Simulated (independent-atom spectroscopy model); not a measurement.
Simulated: angle-resolved photoelectron peak ratio of a uniform film on a substrate, with effective attenuation lengths from TPP-2M inelastic mean free paths (nominal band gaps) corrected for elastic scattering by the single-scattering albedo, Dirac-Hartree-Slater cross sections, magic-angle geometry in the dipole approximation. Angles are from the surface normal. Film In₂O₃ (6.68 g/cm³) on Al₂O₃ (3.95 g/cm³), photon energy 1486.7 eV, peaks In 3d5/2 (film) and Al 2s (substrate).

Attenuation lengths: 1.57 nm for the film peak in the film, 1.98 nm for the substrate peak in the film and 2.81 nm in the substrate.

Problem. The model is R = R∞·[1 − exp(−d/(L_f cos θ))]/exp(−d/(L_s cos θ)), with L_f and L_s the lengths of the film and substrate peaks in the film, and R∞ = 6.027 the ratio of the two bulk signals. How thick is the film?

```
emission angle (°)  film/substrate ratio
                 0                  7.90
                10                  8.07
                20                  8.61
                30                  9.65
                40                  11.5
                45                  13.0
                50                  15.2
                55                  18.3
```

Solution. d = 1.5 nm. At normal emission 1 − exp(−d/L_f) = 0.615 and exp(−d/L_s) = 0.469, which gives R ≈ 7.90.
